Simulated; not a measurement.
A starting guess for Ni:

```yaml
crystal:
  lattice:
    - [2.49184, 0.00000, 0.00000]
    - [0.00000, 2.49184, 0.00000]
    - [0.00000, 0.00000, 3.52400]
  atoms:
    - { symbol: Ni, position: [0.00000, 0.00000, 0.00000], spin: 0.6 }
    - { symbol: Ni, position: [0.50000, 0.50000, 0.50000], spin: -0.6 }
```

**Question.** What pressure does plane-wave PAW PBEsol find here?

**Answer.** -11.6 GPa.

**Question.** Cell and atoms are relaxed under the start's symmetry. What changes?

**Answer.** The volume shrinks by 5.6 % and the energy changes by -24 meV/atom; space group I4/mmm, as the cell ends very slightly tetragonal rather than exactly fcc. That distortion is a numerical artefact of a k-mesh without cubic symmetry, since Ni without moments should stay fcc here. Structure at the end of this first relaxation, without moments and on a 13×13×9 k-mesh:
```yaml
crystal:
  lattice:
    - [2.44349, 0.00000, 0.00000]
    - [0.00000, 2.44349, 0.00000]
    - [0.00000, 0.00000, 3.46041]
  atoms:
    - { symbol: Ni, position: [0.00000, 0.00000, 0.00000] }
    - { symbol: Ni, position: [0.50000, 0.50000, 0.50000] }
```

The PBEsol relaxation kept the tetragonal symmetry of its antiferromagnetic start. The workflow began spin-polarised and lost its moments. Textbook magnetic order: ferromagnetic.

Potentials: the earlier of the program's two PAW sets. The files were generated under PBE; for other functionals the program regenerates the frozen cores, and for LDA and PBEsol the local potential too.
